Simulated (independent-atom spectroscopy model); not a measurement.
Model calculation of the angle-resolved photoelectron peak ratio of a uniform film on a substrate, with effective attenuation lengths from TPP-2M inelastic mean free paths (nominal band gaps) corrected for elastic scattering by the single-scattering albedo, Dirac-Hartree-Slater cross sections, magic-angle geometry in the dipole approximation. Angles are from the surface normal. Film TiO₂ (3.73 g/cm³) on InP (4.81 g/cm³), photon energy 1486.7 eV, peaks O 1s (film) and In 3d5/2 (substrate).

Attenuation lengths: 1.81 nm for the film peak in the film, 1.96 nm for the substrate peak in the film and 1.98 nm in the substrate.

Q: The model is R = R∞·[1 − exp(−d/(L_f cos θ))]/exp(−d/(L_s cos θ)), with L_f and L_s the lengths of the film and substrate peaks in the film, and R∞ = 0.5770 the ratio of the two bulk signals. How thick is the film?

```
emission angle (°)  film/substrate ratio
                 0                  1.25
                10                  1.28
                20                  1.39
                30                  1.59
                40                  1.99
                45                  2.32
                50                  2.82
                55                  3.61
```

A: d = 2.2 nm. At normal emission 1 − exp(−d/L_f) = 0.703 and exp(−d/L_s) = 0.325, which gives R ≈ 1.25.
